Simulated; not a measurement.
The relaxed structure here is a generated cell of Al2Cu: the first start was made by placing the elements on the sites of a structure type, and the end was not matched to a known phase here, so it may be hypothetical. Known forms of Al2Cu include space group No. 140.

A relaxed structure of Al₂Cu. Space group Cmce (No. 64). Level of theory: PBE (plane waves to 420 eV, PAW, scalar-relativistic).

```cif
data_Al8Cu4
_chemical_formula_sum 'Cu4 Al8'
_space_group_name_H-M_alt 'P 1'
_space_group_IT_number 1
_cell_length_a 6.26778
_cell_length_b 6.26778
_cell_length_c 5.81320
_cell_angle_alpha 90.000
_cell_angle_beta 90.000
_cell_angle_gamma 55.312
loop_
_space_group_symop_operation_xyz
  'x, y, z'
loop_
_atom_site_label
_atom_site_type_symbol
_atom_site_fract_x
_atom_site_fract_y
_atom_site_fract_z
_atom_site_occupancy
Cu1 Cu 0.38157 0.38157 0.50000 1
Cu2 Cu 0.88157 0.88157 0.00000 1
Cu3 Cu 0.61843 0.61843 0.50000 1
Cu4 Cu 0.11843 0.11843 0.00000 1
Al1 Al 0.32645 0.67355 0.17359 1
Al2 Al 0.67355 0.32645 0.82641 1
Al3 Al 0.17355 0.82645 0.67359 1
Al4 Al 0.82645 0.17355 0.32641 1
Al5 Al 0.99688 0.50312 0.25000 1
Al6 Al 0.50312 0.99688 0.75000 1
Al7 Al 0.00312 0.49688 0.75000 1
Al8 Al 0.49688 0.00312 0.25000 1
```

For Al2Cu, the volume per atom is 15.65 Å³. The density comes out as 4.16 g/cm³, the band gap comes out as no gap (metallic) and the density of states at the Fermi level is about 0.22 states/eV/atom (0.05 eV Fermi–Dirac broadening, 7×7×7 k-mesh). The shortest distances comes out as Al–Cu 2.51 Å; Cu–Cu 2.63 Å; Al–Al 2.85 Å and the k-mesh is 7×7×7.

Band energies at high-symmetry points (eV from the Fermi level; labels of this space group; no spin-orbit coupling), from −5 eV up to 3.5 eV:

```
point                                                                                                                                                                                                       energies
-----  -------------------------------------------------------------------------------------------------------------------------------------------------------------------------------------------------------------
Γ                                -4.88 -4.72 -4.58 -4.58 -4.45 -4.20 -4.20 -4.16 -4.03 -4.02 -4.01 -3.85 -3.85 -3.75 -3.73 -3.59 -3.31 -3.05 -2.73 -1.94 -1.94 -0.66 -0.65 -0.58 -0.54 0.33 0.41 0.53 0.57 1.22 1.57
Y            -4.99 -4.71 -4.71 -4.64 -4.45 -4.14 -4.04 -4.01 -3.98 -3.94 -3.91 -3.85 -3.83 -3.83 -3.75 -3.73 -3.59 -3.30 -2.73 -2.25 -2.25 -1.94 -1.93 -0.71 -0.04 0.39 0.79 0.90 0.97 2.81 2.90 3.00 3.22 3.23 3.28
F0     -4.91 -4.90 -4.85 -4.70 -4.67 -4.54 -4.49 -4.35 -4.35 -4.20 -4.13 -4.01 -3.95 -3.89 -3.83 -3.75 -3.67 -3.41 -3.35 -3.33 -3.18 -3.03 -2.92 -2.30 -1.49 -0.16 0.22 0.76 0.97 1.48 1.84 2.34 2.77 2.81 3.24 3.37
Δ0     -4.91 -4.90 -4.85 -4.70 -4.67 -4.54 -4.49 -4.35 -4.35 -4.20 -4.13 -4.01 -3.95 -3.89 -3.83 -3.75 -3.67 -3.41 -3.35 -3.33 -3.18 -3.03 -2.92 -2.30 -1.49 -0.16 0.22 0.76 0.97 1.48 1.84 2.34 2.77 2.81 3.24 3.37
Z                                            -4.96 -4.96 -4.73 -4.73 -4.47 -4.47 -4.44 -4.44 -4.33 -4.33 -4.13 -4.13 -3.90 -3.90 -3.87 -3.87 -3.29 -3.29 -2.91 -2.91 -2.81 -2.81 -2.58 -2.58 -2.20 -2.20 -0.19 -0.19
B0                 -4.66 -4.66 -4.60 -4.60 -4.45 -4.45 -4.25 -4.25 -4.10 -4.10 -4.07 -4.07 -3.90 -3.90 -3.85 -3.85 -3.71 -3.71 -2.21 -2.21 -2.19 -2.19 -1.12 -1.12 0.46 0.46 1.26 1.26 2.29 2.29 2.37 2.37 2.71 2.71
G0                 -4.66 -4.66 -4.60 -4.60 -4.45 -4.45 -4.25 -4.25 -4.10 -4.10 -4.07 -4.07 -3.90 -3.90 -3.85 -3.85 -3.71 -3.71 -2.21 -2.21 -2.19 -2.19 -1.12 -1.12 0.46 0.46 1.26 1.26 2.29 2.29 2.37 2.37 2.71 2.71
T        -4.97 -4.97 -4.63 -4.63 -4.35 -4.35 -4.31 -4.31 -4.10 -4.10 -3.95 -3.95 -3.84 -3.84 -3.71 -3.71 -3.70 -3.70 -3.43 -3.43 -0.73 -0.73 -0.55 -0.55 0.16 0.16 0.29 0.29 1.08 1.08 1.97 1.97 2.36 2.36 2.40 2.40
```

No spin polarisation in the result.

The run could not lose the symmetry of its start: the end is stationary, and may be a saddle point rather than a minimum.
